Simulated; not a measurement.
Input:

TePb:
```
CELL_PARAMETERS angstrom
      4.46155     0.00000     0.00000
     -2.23077     3.86381     0.00000
      0.00000     0.00000     4.18700
ATOMIC_POSITIONS crystal
  Pb 0.00000 0.00000 0.00000
  Te 0.66667 0.33333 0.50000
```

This is the PBE-relaxed structure.

Task: All from DFT-PBE with PAW potentials, unless another level is named. Give the electronic character.

Result: metallic (no gap).

Task: Predict the density of states at the Fermi level.

Result: 0.15 states/eV per atom (mean over ±0.08 eV).

Task: And the formation energy from the elements (no fitted shifts)?

Result: -0.29 eV/atom.

Space group P-6m2. A made-up cell: these elements were put on the sites of a structure type; neither database checked (COD, Materials Project) lists it. It is not the phase usual at ambient conditions (space group No. 225). The PBE relaxation kept the symmetry of its start; its stability against distortions is not shown here. The references are the lowest solids computed at this level, not always the standard phases. Scalar-relativistic: spin–orbit coupling is off unless named, which matters more the heavier the elements.

Potentials: the later of the program's two PAW sets.
